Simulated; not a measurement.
AlN:
```yaml
crystal:
  lattice:
    - [3.10664, 0.00000, 0.00000]
    - [-1.55332, 2.69043, 0.00000]
    - [0.00000, 0.00000, 4.97863]
  atoms:
    - { symbol: Al, position: [0.66667, 0.33333, 0.00341] }
    - { symbol: Al, position: [0.33333, 0.66667, 0.50341] }
    - { symbol: N, position: [0.66667, 0.33333, 0.62179] }
    - { symbol: N, position: [0.33333, 0.66667, 0.12179] }
```

Relaxed with r²SCAN.

### Question
Give the Bader charges and basin volumes of the independent atoms, DFT-r²SCAN with PAW potentials.

### Answer


```
atom  Bader charge (e)  Bader volume (Å³)
----  ----------------  -----------------
Al1              +2.49                3.8
N3               -2.49               17.0
```

Space group P6_3mc (wurtzite). The r²SCAN relaxation kept the symmetry of its start.

Potentials: the later of the program's two PAW sets. The files were generated under PBE; for other functionals the program regenerates the frozen cores, and for LDA and PBEsol the local potential too.
